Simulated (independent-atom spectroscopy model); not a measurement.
Microprobe k-ratios of Rb₂CoF₆

Material: Rb₂CoF₆, density 3.772 g/cm³ (from a cell in the Crystallography Open Database). Simulated microprobe data: single-scattering Monte Carlo (8000 tracks, Dirac elastic cross sections, Joy-Luo stopping), k-ratios against notional pure-element standards, absorption on the way out, no fluorescence or Coster-Kronig feeding. H to Be give no line. Absorption of lines under 1 keV comes from tables that are poor there, so their k-ratios are uncertain by tens of per cent; lines near an edge of the matrix are ill-defined too.

Input settings:

```yaml
task: "epma"
elements: ["Rb", "Co", "F"]
counts: [2, 1, 6]
density: 3.772   # g/cm^3
beam_energy: 15.0   # keV
take_off_angle: 52.5   # deg
```

Beam 15 keV at normal incidence, take-off angle 52.5°.

```csv
line,mass share (%),k-ratio,k / mass fraction,escaping fraction,mean depth (nm)
Rb Lα,49.7,0.409,0.82,0.74,480
Co Kα,17.1,0.166,0.97,0.98,330
F Kα,33.2,0.201,0.61,0.42,510
```

Run: 0.50 s of CPU time on 1 thread of Intel(R) Xeon(R) Processor @ 2.60GHz (shared host), peak memory 0.87 GiB. The time includes the standards where they had not yet been cached.
